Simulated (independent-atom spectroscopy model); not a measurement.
## X-ray reflectivity of Bi₂Se₃ / AlAs / MoS₂ / SrTiO₃

Model calculation of the specular X-ray reflectivity by Parratt recursion with Névot-Croce roughness and Henke factors; no beam divergence or background; θ is the grazing angle of incidence, not 2θ. Photon energy 8047.8 eV; layers from the top.

| layer | density (g/cm³) | thickness (nm) | roughness of its top (nm) |
| --- | --- | --- | --- |
| Bi₂Se₃ | 5.84 | 2.11 | 0.7 |
| AlAs | 3.52 | 5.19 | 0.32 |
| MoS₂ | 4.68 | 38.2 | 0.36 |
| SrTiO₃ | 5.12 | substrate | 0.2 |

(θ (°), log₁₀ R): (0.070, -0.02), (0.090, -0.02), (0.110, -0.02), (0.130, -0.03), (0.150, -0.04), (0.170, -0.04), (0.190, -0.05), (0.210, -0.06), (0.230, -0.07), (0.250, -0.09), (0.270, -0.12), (0.290, -0.21), (0.310, -0.76), (0.330, -1.43), (0.350, -1.75), (0.370, -2.17), (0.390, -2.24), (0.410, -1.99), (0.430, -2.09), (0.450, -2.06), (0.470, -1.91), (0.490, -1.92), (0.510, -2.01), (0.530, -2.01), (0.550, -1.96), (0.570, -2.00), (0.590, -2.10), (0.610, -2.16), (0.630, -2.16), (0.650, -2.19), (0.670, -2.30), (0.690, -2.42), (0.710, -2.46), (0.730, -2.48), (0.750, -2.57), (0.770, -2.73), (0.790, -2.85), (0.810, -2.87), (0.830, -2.92), (0.850, -3.07)

The reflectivity stays below one half from 0.31° on. Away from its ends the grid shows 3 minima deeper than 0.02 in log₁₀ R, and log₁₀ R is -3.1 at 0.85°.
